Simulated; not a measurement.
W:
```
W
1.0
    4.14312     0.00000     0.00000
   -2.07156     3.58805     0.00000
    0.00000     0.00000    26.00000
W
2
Direct
  0.33333   0.66667   0.50000
  0.66667   0.33333   0.50000
```
The run is spin-polarised; directions of the spins, atom by atom: ↑ ↓.
Free-standing layer in the xy plane with vacuum along z and no interaction between images.

Relaxed with PBE. Independent particles, no excitons; A = (ω/c) L ε₂ for a thin sheet at normal incidence, 0.1 eV broadening.

Question: Tabulate the absorbance from plane-wave PAW PBE.

Answer: 

| E (eV) | A xx (%) |
|---|---|
| 0.2 | 0.2 |
| 0.4 | 4.4 |
| 0.6 | 5.8 |
| 0.8 | 8.7 |
| 1.0 | 12.7 |
| 1.2 | 9.2 |
| 1.4 | 9.5 |
| 1.6 | 11.6 |
| 1.8 | 14.6 |
| 2.0 | 17.8 |
| 2.2 | 19.2 |
| 2.4 | 22.1 |
| 2.6 | 28.5 |
| 2.8 | 29.5 |
| 3.0 | 6.4 |
| 3.2 | 7.5 |
| 3.4 | 13.5 |
| 3.6 | 11.6 |
| 3.8 | 6.5 |
| 4.0 | 9.5 |
| 4.2 | 14.8 |
| 4.4 | 11.3 |
| 4.6 | 11.7 |
| 4.8 | 11.6 |
| 5.0 | 12.0 |
| 5.2 | 12.6 |
| 5.4 | 11.5 |
| 5.6 | 9.1 |
| 5.8 | 8.0 |
| 6.0 | 8.0 |
| 6.2 | 8.0 |
| 6.4 | 8.4 |
| 6.6 | 9.4 |
| 6.8 | 8.0 |
| 7.0 | 3.6 |
| 7.2 | 2.5 |
| 7.4 | 2.5 |
| 7.6 | 2.2 |
| 7.8 | 2.5 |
| 8.0 | 2.4 |

Space group P6/mmm (flat honeycomb-type). The layer was typed in or built on a layer type; whether it exists free-standing was not checked. It is flat by the symmetry kept. The PBE relaxation kept the symmetry of its start, as lowered by the spin order; its stability against distortions is not shown here. Spin order of the final state: antiferromagnetic, the lowest of the four starting orders compared (the other three, one ferromagnetic and two in doubled cells, lost their moments), not a proven ground state. Spin–orbit coupling is left out wherever it is not named.

Potentials: the later of the program's two PAW sets.
